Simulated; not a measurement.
## Property card for Al$_{2}$Au

Al₂Au:
```
Al2Au
1.0
    0.00000     3.00507     3.00507
    3.00507     0.00000     3.00507
    3.00507     3.00507     0.00000
Au Al
1 2
Direct
  0.00000   0.00000   0.00000
  0.25000   0.25000   0.25000
  0.75000   0.75000   0.75000
```

Space group Fm-3m (No. 225), fluorite or antifluorite type; conventional cell a = b = c = 6.0101 Å, α = β = γ = 90.00°.

Method: DFT-r²SCAN with PAW potentials. The cell and atoms are relaxed at this level. Other levels are named where they apply.

### Cell and energy

```
Property                                                      Result
-----------------------------------------------------  -------------
Volume per atom                                             18.09 Å³
Density                                                   7.68 g/cm³
Formation energy from the elements (no fitted shifts)  -0.49 eV/atom
```

### Electronic structure

```
Item                                                                        Result
------------------------------------  --------------------------------------------
Electronic character                                             metallic (no gap)
Density of states at the Fermi level  0.30 states/eV per atom (mean over ±0.08 eV)
Gap with spin–orbit coupling                                       none (metallic)
```

### Mechanics

```
Item                                                                           Value
--------------------------------------------  --------------------------------------
Bulk modulus (Birch–Murnaghan fit)                                         1180 kbar
Pressure derivative B′                                                           4.7
Elastic constants (relaxed ions, GPa)              C11 = 160, C12 = 97.4, C44 = 56.6
Mechanical stability                          stable (all eigenvalues of C positive)
Hill bulk and shear moduli                                          118 and 44.7 GPa
Young's modulus                                                              119 GPa
Poisson's ratio                                                                 0.33
Debye temperature from the elastic constants                                   307 K
```

### Phonons

```
Item                                            Value
-----------------------------  ----------------------
Highest zone-centre frequency                262 cm⁻¹
Zone-centre stability          no imaginary mode at Γ
```

### Charges

```
Item                         Result
-------------  --------------------
Bader charges  Au -3.73, Al +1.86 e
```

The cell was relaxed with r²SCAN under the symmetry of its start. As this level gives no gap, shear constants depend on the k-mesh and smearing (Fermi–Dirac, 0.1 eV here). As this level gives no gap, phonon frequencies hold no LO–TO term and depend on the k-mesh and smearing (Fermi–Dirac, 0.1 eV here). The references are the lowest solids computed at this level, not always the standard phases. Scalar-relativistic: spin–orbit coupling is off unless named, which matters more the heavier the elements.

Potentials: the later of the program's two PAW sets.
